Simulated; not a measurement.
CaO (zinc blende, F-43m), a = b = c = 5.1793 Å, α = β = γ = 90.00°; the cell used has 2 atoms.

Relaxed with PBEsol. Independent-particle spectrum: no excitons, no local fields, no scissors shift; 0.1 eV broadening; ε₁ of the summed bands alone.

Q: Tabulate the dielectric function from PBEsol in a plane-wave PAW code.

A: 

```tsv
E (eV)	ε₁ xx	ε₂ xx
0.0	3.41	0.00
0.5	3.42	0.00
1.0	3.46	0.00
1.5	3.52	0.00
2.0	3.62	0.00
2.5	3.76	0.00
3.0	3.98	0.00
3.5	4.34	0.00
4.0	5.18	0.32
4.5	5.38	0.95
5.0	6.42	1.82
5.5	6.35	4.51
6.0	3.89	7.03
6.5	1.94	3.23
7.0	0.00	3.59
7.5	1.59	2.04
8.0	0.77	2.61
8.5	1.15	3.05
9.0	0.04	2.18
9.5	2.96	2.37
10.0	0.31	5.24
10.5	-1.18	3.13
11.0	-1.00	1.19
11.5	-0.30	0.60
12.0	0.11	0.47
```

Q: From ε at 4.9 eV (xx: 6.19 + 1.41i), find n, k, the normal reflectivity and the absorption coefficient.

A: n = 2.50, k = 0.282, R = 19 %, α = 2kE/ħc = 140000 cm⁻¹.

With all bands, ε∞ without local fields is 3.55. DFPT, with local fields, gives 3.34.

The start of the workflow was typed in or built on a structure type; neither database checked (COD, Materials Project) lists it. It is not the phase usual at ambient conditions (space group No. 225). The cell was relaxed with PBEsol under the symmetry of its start; phonons on a q-mesh show no instability.

Potentials: the earlier of the program's two PAW sets. The files were generated under PBE; for other functionals the program regenerates the frozen cores, and for LDA and PBEsol the local potential too.
